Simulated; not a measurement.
Data:

RuP2 (space group Pnnm)

```
RuP2
1.0
   10.15369     0.00000     0.00000
    5.07684     5.83876     0.00000
    0.00000     0.00000     2.85013
P Ru
8 4
Direct
  0.73270   0.87187   0.50000
  0.23270   0.87187   0.50000
  0.26730   0.12813   0.50000
  0.76730   0.12813   0.50000
  0.10457   0.62813   0.00000
  0.60457   0.62813   0.00000
  0.89543   0.37187   0.00000
  0.39543   0.37187   0.00000
  0.00000   0.50000   0.50000
  0.50000   0.50000   0.50000
  0.00000   0.00000   0.00000
  0.50000   0.00000   0.00000
```

The atoms are displaced by Q × the pattern below (from a DFPT mode at S = (0.5, 0.5, 0.0), largest move 1; Q in Å), at fixed cell. It is one choice among 2 degenerate patterns. (q is in reciprocal vectors of the primitive cell; the cell shown is doubled to hold the pattern.)

```json
[
 {"atom": "P1", "x": "-0.153", "y": "-0.139", "z": "0.000"},
 {"atom": "P2", "x": "0.153", "y": "0.139", "z": "0.000"},
 {"atom": "P3", "x": "0.153", "y": "0.139", "z": "0.000"},
 {"atom": "P4", "x": "-0.153", "y": "-0.139", "z": "0.000"},
 {"atom": "P5", "x": "-0.734", "y": "-0.680", "z": "0.000"},
 {"atom": "P6", "x": "0.734", "y": "0.680", "z": "0.000"},
 {"atom": "P7", "x": "0.734", "y": "0.680", "z": "0.000"},
 {"atom": "P8", "x": "-0.734", "y": "-0.680", "z": "0.000"}
]
```

Atoms not listed stay in place.

All values below come from LDA (plane waves to 420 eV, PAW, scalar-relativistic). k mesh 6×6×12 (Γ-centred), Fermi-Dirac smearing 0.05 eV. The energy includes the smearing's −TS. As the smearing reaches across the gap at some points, energies and forces of such displacements shift with the k mesh and the smearing. RuP2 is run without spin polarisation. RuP2 was relaxed with its symmetry unable to fall. ΔE is measured from the undisplaced structure.

The scan covers Q from -0.280 to 0.280 Å in 13 points.

Task: Which space group does the distorted structure have?

Result: P2/m (No. 10), lowered from Pnnm.

Task: What is the energy change at Q = 0.280 Å?

Result: 4081 meV/cell.

Task: What harmonic wavenumber does the curvature at Q = 0 give?

Result: 461 cm⁻¹.

(A displaced cell: forces are minus the slopes of the energy, force constants its curvatures, and phonons follow from these.)
